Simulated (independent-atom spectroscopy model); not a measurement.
Calculated for a thin film: kinematic factor at the mean atomic weight, Rutherford cross section in the laboratory frame with L'Ecuyer screening, area = atoms × cross section. Energy loss, isotope splitting and nuclear resonances are left out, resolution is ideal, and atoms about as light as the ion give no peak. Conditions: 3 MeV ⁷Li ions, scattering angle 170°.

Question: Which composition gives this spectrum?

| energy (keV) | relative intensity |
| --- | --- |
| 1089 | 7.6 |
| 1862 | 100.0 |

In this model the signal per atom, relative to the largest, is 0.227 for the peak at 1089, 1.00 for the peak at 1862.

A. SiNi₃
B. Si₂Ni
C. SiNi
D. SiNi₂

Answer: A. Assignments: 1089 Si, 1862 Ni. Intensity over signal per atom gives Si 7.6/0.227 ≈ 33, Ni 100.0/1.00 ≈ 100, in the ratio 1 : 3.
